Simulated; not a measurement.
Input file for the program:

Input:
```yaml
crystal:
  lattice:
    - [-2.7789752758, 2.7789752758, 3.6607973043]
    - [2.7789752758, -2.7789752758, 3.6607973043]
    - [2.7789752758, 2.7789752758, -3.6607973043]
  atoms:
    - { symbol: Sr, position: [0.75, 0.25, 0.5], spin: 0.0 }
    - { symbol: V, position: [0.0, 0.0, 0.0], spin: 1.81 }
    - { symbol: O, position: [0.25, 0.25, 0.5], spin: 0.0 }
    - { symbol: O, position: [0.25, 0.75, 0.0], spin: 0.0 }
    - { symbol: H, position: [0.25, 0.25, 0.0], spin: 0.0 }
    - { symbol: Sr, position: [0.25, 0.75, 0.5], spin: 0.0 }
    - { symbol: V, position: [0.5, 0.5, 0.0], spin: -1.81 }
    - { symbol: O, position: [0.75, 0.75, 0.5], spin: 0.0 }
    - { symbol: O, position: [0.75, 0.25, 0.0], spin: 0.0 }
    - { symbol: H, position: [0.75, 0.75, 0.0], spin: 0.0 }
kpoints:
  mp_grid: { grid: [7, 7, 7] }
hamiltonian:
  xc: r2scan
  pseudopotentials: { paw: { folder: ./paw }, kind: paw }
magnetization: { spin_polarized: true }
scf:
  occupations: { method: gaussian, width: 0.02 }
checkpoint: { read: static.run }
output: { write_density: true, elf: true, volumetric_format: npy }
basis: { fft_grid_basis: typed }
```

Output (shortened):

```
Pseudopotential: Sr, paw, valence charge 10
Pseudopotential: V, paw, valence charge 13
Pseudopotential: O, paw, valence charge 6
Pseudopotential: H, paw, valence charge 1
Functional definition: r2SCAN
Crystal: 10 atoms, lattice volume = 113.085 Å³
Basis set: ecut = 500 eV, 2893 PW (Γ), exchange–correlation on 160×160×160 points (64 copies of the dense FFT grid, shifted against one another)
Bands: 48, of which v1, the nominal top of the filled ones, is band 36 counted from 1 (35 counted from 0)
Symmetry: 16 space group operations
Space group: I4/mmm (ITA 139), of the structure as read, at distance tolerance 4.8e-5 Å
k-points: 40 of 343
Stability of the state it starts from, as read at its close in the collinear treatment (another_mixer)
Starting moments: Σ|m| = 3.62 μB on 2 of 10 sites; this step starts from the density that it was given
the translation (0.5, 0.5, 0) carries every atom to within crystal.symmetry.tolerance of an atom of its element with the starting moment reversed, but both …
iter 1 solved again at ethr=9.55e-7 eV; its pass at ethr=3.10e-3 eV (dr2=6.88e-4 eV) is discarded
SCF iter   1: F=—  HF=-15263.030954 eV  |F-HF|=—  |Δ(HF+E_count)|=         —  Δρ=1.09e-6 (↑1.09e-6 ↓1.04e-6)  dr2=1.71e-9  dr2_τ=1.30e-10  dr2_m=1.01e-10  M=0.000 μB ∫|m|=3.787 μB  β_m=0.30  ethr=9.55e-7  ⟨swp⟩=4.5  Hψ=30176  notcnv=0  defer=2
preconditioner: auto → Resta (q_TF=auto, 2.531 Å⁻¹)
spin=Collinear: Resta preconditioning applied to the charge; magnetization (m = ρ↑ − ρ↓) channel mixes plain (no charge-response kernel on spin).
SCF iter   2: F=—  HF=-15263.030954 eV  |F-HF|=—  |Δ(HF+E_count)|=   1.58e-7  Δρ=3.46e-7 (↑3.46e-7 ↓3.30e-7)  dr2=2.10e-10  dr2_τ=7.22e-11  dr2_m=6.16e-12  M=0.000 μB ∫|m|=3.787 μB  β_m=0.30  ethr=2.38e-12  ⟨swp⟩=10.3  Hψ=20762  notcnv=0  κ⁻¹=1.0e0(r=1)
SCF iter   3: F=-15263.030954 eV  HF=-15263.030954 eV  |F-HF|=7.28e-12  |Δ(HF+E_count)|=  1.69e-10  Δρ=2.48e-7 (↑2.48e-7 ↓2.37e-7)  dr2=9.30e-11  dr2_τ=7.66e-12  dr2_m=4.47e-12  M=0.000 μB ∫|m|=3.787 μB  ethr=1.00e-12  ⟨swp⟩=1.0  Hψ=8000  notcnv=0
SCF 1 converged in 3 iterations: F = -15263.030954 eV  dr2 = 9.30e-11
Stability not checked (another_mixer)
SCF converged after 3 iterations
Magnetization: 0.0000 μB (36.0000 up, 36.0000 down)
Absolute magnetization: 3.7775 μB (∫|ρ↑−ρ↓|, with the PAW one-centre terms)
Spin contamination: 1.7603 ħ² per cell (⟨S²⟩ above its minimum at these occupations)
Per-site moments (μB) at R_I (Å): [(-2.299459571205594e-8, 1.1077534485748062), (1.2647831140306223, 0.7550394440118751), (1.0281347354738226e-7, 0.8105758081855237), (1.028134735846935e-7, 0.8105758081855235), (8.452789183260141e-9, 0.7550394440118751), …
Free energy (F): -15263.030954 eV
Harris-Foulkes:  -15263.030954 eV  (|F-HF|=7.28e-12)
Internal energy: -15263.030954 eV  (E = F + TS)
E sigma→0 (E₀):  -15263.030954 eV
Fermi energy:    11.312870 eV
--- Per-component energies (eV) ---
  E_band       = -564.487590
  E_kinetic    = 1771.768109
  E_local      = -5130.418973  (includes V_loc(G=0)·N_el)
  E_nonlocal   = 835.760839
  E_hartree    = 1853.188969
  E_xc         = -859.144243
  E_vxc        = -1103.801732  (∫ρ·V_xc dr)
  E_paw        = -8354.652716  (= ΣΔE_a)
  E_vpaw       = -710.931055  (= ΣTr[D̂ρ^β])
  E_aug_tail   = 0.002213  (compensation charges beyond the density's cutoff)
  E_vtau       = 66.754793  (kinetic-family band-sum trace: ∫τ·v_τ [+ j·A + Jᵃ·Aᵃ] dr)
  E_ewald      = -5378.583756
  E_core_change = -0.951397  (= ΣΔE_core)
  E_smearing   =  0.000000  (= −TS)
  E_closure    = 0.000000  (closes the sum)
  Σ components = -15263.030954   (vs F -15263.030954, Δ=0.00e0)
  [band-id]    e_kinetic+e_local+e_nonlocal+2·e_hartree+e_vxc+e_vpaw+e_augmentation_tail+e_vtau = -564.487867   (vs E_band -564.487590, Δ=-2.77e-4)
--- Band table (eV; the first three rows and the last of 80) ---
  k-point 0 ↑: bands = ["-56.3773", "-54.3971", "-29.2183", "-29.2183", "-29.0899", "-27.5368", "-27.5368", "-26.3608", "-24.5342", "-24.4535", "-8.8683", "-8.1404", "-7.9916", "-7.9916", "-6.2875", "-6.1525", "-6.1525", "-5.9520", "-5.9520", "-5.7955", …
  k-point 1 ↑: bands = ["-56.3773", "-54.3971", "-29.2184", "-29.2184", "-29.0899", "-27.5372", "-27.5368", "-26.3608", "-24.5294", "-24.4567", "-8.8478", "-8.1717", "-8.1034", "-8.0925", "-6.1607", "-6.1277", "-6.0934", "-5.9474", "-5.8614", "-5.7864", …
  k-point 2 ↑: bands = ["-56.3773", "-54.3970", "-29.2188", "-29.2184", "-29.0900", "-27.5380", "-27.5369", "-26.3609", "-24.5186", "-24.4638", "-8.8740", "-8.3099", "-8.3059", "-8.1397", "-6.1789", "-5.9568", "-5.9368", "-5.8146", "-5.7658", "-5.6798", …
  k-point 39 ↓: bands = ["-56.3773", "-54.3970", "-29.2186", "-29.2185", "-29.0905", "-27.5372", "-27.5370", "-26.3625", "-24.4939", "-24.4829", "-9.3801", "-8.5270", "-8.4921", "-8.0687", "-5.8740", "-5.8720", "-5.6946", "-5.4447", "-5.4332", "-5.3005", …
```

Cost: very roughly 40 core-seconds on shared cores.

Space group P4/mmm. The start of the workflow was typed in or built on a structure type; neither database checked (COD, Materials Project) lists it. Its standing as an ambient phase is unchecked. Symmetry was held in the r²SCAN relaxation, as lowered by the spin order; whether a distortion lowers the energy is not shown. The final state is antiferromagnetic, chosen from 4 collinear starts compared on coarse meshes (ties went to the first, and starts can fall back to one state), not a proven ground state. Other orbital occupations within this spin state were not tried. No Hubbard U is applied. Point labels and valley counts follow the cell and symmetry of the run, lower than the named group. Scalar-relativistic: spin–orbit coupling is off unless named, which matters more the heavier the elements.

Potentials: the earlier of the program's two PAW sets. The files were generated under PBE; for other functionals the program regenerates the frozen cores, and for LDA and PBEsol the local potential too.

The program is a plane-wave DFT code.
